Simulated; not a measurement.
**How far is this MgSe from the hull?**

All numbers below come from DFT PBE, scalar-relativistic, plane waves, PAW. All cells share a 420 eV cutoff and Γ-centred k meshes spaced at most about 0.3 Å⁻¹ (2π included). No spin polarisation.

Formation energies are uncorrected and refer to the elements' standard structures at the same level.

These are static total energies at zero pressure. No dispersion correction is applied, so the spacing and binding between layers, chains or molecules are poorly described (Pmmn), and this can change margins and order among such cells. The reference form of Se is held partly by dispersion forces, which this level lacks.

The competitors are the elements and 3 reference phases of this chemical system (from databases or known types: Mg5Se, MgSe, MgSe2), relaxed at the same level; other known phases may be missing.

The candidate was reached from: random cell.

```
Mg Se
1.0
     4.45669    0.00000    0.00000
     0.00000    4.82274    0.00000
     0.00000    0.00000    4.60610
Mg Se
2 2
Direct
  0.50000 0.50000 0.96183
  0.00000 0.00000 0.03816
  0.00000 0.50000 0.26660
  0.50000 0.00000 0.73340
```

Q: Is it stable, and against what?

A: Not the lowest form: another structure of the same formula lies lower. Its formation energy is -1.128 eV/atom. The lowest competing phase at this composition is this:

| phase | space group | source | share of atoms | ΔE_f (eV/atom) |
| --- | --- | --- | --- | --- |
| MgSe | P6_3mc (No. 186) | Materials Project | 1.0000 | -1.261 |

The candidate lies 133 meV/atom above this phase. The candidate matches no cell in the subsets of the Crystallography Open Database and the Materials Project at hand. It is metastable at best. Whether it is a true minimum wasn't tested by phonons. The Crystallography Open Database lists this formula in another space group (No. 225).
